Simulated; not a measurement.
An input:

Input:
```yaml
crystal:
  lattice:
    - [4.5542529227, 0.0, 0.0]
    - [-2.2771264613, 3.9440987263, 0.0]
    - [0.0, 0.0, 5.5574635229]
  atoms:
    - { symbol: In, position: [0.0, 0.0, 0.0] }
    - { symbol: In, position: [0.3333333333, 0.6666666667, 0.6452940281] }
    - { symbol: In, position: [0.6666666667, 0.3333333333, 0.3547059719] }
    - { symbol: Pd, position: [0.3333333333, 0.6666666667, 0.1502142559] }
    - { symbol: Pd, position: [0.6666666667, 0.3333333333, 0.8497857441] }
kpoints:
  mp_grid: { grid: [10, 10, 8] }
hamiltonian:
  xc: r2scan
  pseudopotentials: { kind: paw }
scf:
  occupations: { method: gaussian, width: 0.1 }
relax:
  f_tol: 0.01
  max_steps: 60
  cell: { stress_tol: 0.015 }
output: { eigenvalues: true }
```

Problem. How many symmetry operations and irreducible k-points will the run report?

Solution. 12 operations, 94 of 800 k-points.

Problem. With a cutoff of 500 eV, how many plane waves at Γ?

Solution. 2559.

It took very roughly 4 core-minutes on shared server cores.

Space group P-3m1 (La2O3 or Ni2Al3 type). The workflow started from a Materials Project entry (that database holds measured and hypothetical structures alike); the Crystallography Open Database copy checked does not list it. Whether it is the stable phase at ambient conditions was not checked. The cell was relaxed with r²SCAN under the symmetry of its start; its stability against distortions is not shown here. No spin polarisation was allowed.

Potentials: the later of the program's two PAW sets.

The program is a plane-wave DFT code.
